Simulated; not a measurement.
## Te₃Pb₄Se and its competing phases

The calculation used DFT PBE, scalar-relativistic, plane waves, PAW. Settings: cutoff 420 eV, Γ-centred meshes spaced at most about 0.3 Å⁻¹ (2π included), Gaussian smearing. No spin polarisation.

Formation energies are uncorrected and refer to the elements' standard structures at the same level.

All energies are static (0 K, no zero-point motion). Spin–orbit coupling, which can matter for Pb and Te, is left out. The reference forms of Se and Te are held partly by dispersion forces, which this level lacks.

The competitors are the elements and 6 reference phases of this chemical system (from databases or known types: PbSe, Te3Se, TePb, TePb2Se, TeSe, TeSe2), relaxed at the same level; other known phases may be missing.

The candidate was reached from: Te and Se ordered on rock salt sites.

Space group I4/mmm (No. 139). a = 6.496 Å, b = 6.496 Å, c = 12.965 Å, α = 90.00°, β = 90.00°, γ = 90.00°
```json
{"atom": "Te", "site": "4d", "symmetry": "-4m2", "x": "0.0000", "y": "0.5000", "z": "0.2500"}
{"atom": "Te", "site": "2a", "symmetry": "4/mmm", "x": "0.0000", "y": "0.0000", "z": "0.0000"}
{"atom": "Pb", "site": "4c", "symmetry": "mmm.", "x": "0.5000", "y": "0.0000", "z": "0.0000"}
{"atom": "Pb", "site": "4e", "symmetry": "4mm", "x": "0.5000", "y": "0.5000", "z": "0.2398"}
{"atom": "Se", "site": "2b", "symmetry": "4/mmm", "x": "0.5000", "y": "0.5000", "z": "0.0000"}
```

Question: Is it stable, and against what?

Answer: Not stable. Its formation energy is -0.430 eV/atom. The lowest competing mixture at this composition is this:

| phase | space group | source | share of atoms | ΔE_f (eV/atom) |
| --- | --- | --- | --- | --- |
| PbSe | Fm-3m (No. 225) | Materials Project | 0.2500 | -0.565 |
| TePb | Fm-3m (No. 225) | textbook type | 0.7500 | -0.408 |

The mixture lies at -0.447 eV/atom, and the candidate lies 17 meV/atom above it. The candidate matches no cell in the subsets of the Crystallography Open Database and the Materials Project at hand. Such a margin is small enough for a metastable phase. Whether it is a true minimum wasn't tested by phonons.
